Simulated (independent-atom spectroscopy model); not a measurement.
X-ray reflectivity of LiF / Sc / MoS₂ / SiO₂

Calculated: specular X-ray reflectivity by Parratt recursion with Névot-Croce roughness and Henke factors; no beam divergence or background; θ is the grazing angle of incidence, not 2θ. Photon energy 6930.3 eV; layers from the top.

```csv
layer,density (g/cm³),thickness (nm),roughness of its top (nm)
LiF,2.29,35.7,0.77
Sc,2.65,6.53,0.37
MoS₂,4.91,13.6,0.69
SiO₂,2.2,substrate,0.25
```

```csv
θ (°),log₁₀ R
0.07,0.00
0.09,0.00
0.11,0.00
0.13,0.00
0.15,0.00
0.17,-0.01
0.19,-0.01
0.21,-0.01
0.23,-0.01
0.25,-0.04
0.27,-0.61
0.29,-0.17
0.31,-0.32
0.33,-0.66
0.35,-0.44
0.37,-0.53
0.39,-1.00
0.41,-1.12
0.43,-0.99
0.45,-1.29
0.47,-2.33
0.49,-2.28
0.51,-2.06
0.53,-2.53
0.55,-2.40
0.57,-2.10
0.59,-2.33
0.61,-2.92
0.63,-2.23
0.65,-1.92
0.67,-1.97
0.69,-2.35
0.71,-2.75
0.73,-2.44
0.75,-2.34
0.77,-2.58
0.79,-3.35
0.81,-4.27
0.83,-3.51
0.85,-3.96
```

The reflectivity stays below one half from 0.31° on. Away from its ends the grid shows 8 minima deeper than 0.02 in log₁₀ R, and log₁₀ R is -4.0 at 0.85°.
